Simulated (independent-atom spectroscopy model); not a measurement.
# X-ray reflectivity of AlAs / CuO / MgO

Simulated: specular X-ray reflectivity by Parratt recursion with Névot-Croce roughness and Henke factors; no beam divergence or background; θ is the grazing angle of incidence, not 2θ. Photon energy 8047.8 eV; layers from the top.

| layer | density (g/cm³) | thickness (nm) | roughness of its top (nm) |
| --- | --- | --- | --- |
| AlAs | 3.59 | 1.81 | 0.48 |
| CuO | 5.95 | 20 | 0.6 |
| MgO | 3.58 | substrate | 0.43 |

| θ (°) | log₁₀ R |
| --- | --- |
| 0.09 | -0.01 |
| 0.13 | -0.01 |
| 0.17 | -0.01 |
| 0.21 | -0.02 |
| 0.25 | -0.02 |
| 0.29 | -0.04 |
| 0.33 | -0.16 |
| 0.37 | -0.85 |
| 0.41 | -1.44 |
| 0.45 | -1.27 |
| 0.49 | -1.68 |
| 0.53 | -2.51 |
| 0.57 | -2.24 |
| 0.61 | -2.12 |
| 0.65 | -2.40 |
| 0.69 | -3.15 |
| 0.73 | -3.28 |
| 0.77 | -2.87 |
| 0.81 | -2.91 |
| 0.85 | -3.37 |
| 0.89 | -4.67 |
| 0.93 | -3.81 |
| 0.97 | -3.50 |
| 1.01 | -3.67 |
| 1.05 | -4.38 |
| 1.09 | -5.22 |
| 1.13 | -4.17 |
| 1.17 | -4.06 |
| 1.21 | -4.41 |
| 1.25 | -5.80 |
| 1.29 | -4.76 |
| 1.33 | -4.36 |
| 1.37 | -4.44 |
| 1.41 | -5.04 |
| 1.45 | -6.01 |
| 1.49 | -4.75 |
| 1.53 | -4.51 |
| 1.57 | -4.66 |
| 1.61 | -5.30 |
| 1.65 | -5.71 |

The reflectivity stays below one half from 0.37° on. Away from its ends the grid shows 7 minima deeper than 0.02 in log₁₀ R, and log₁₀ R is -5.7 at 1.65°.
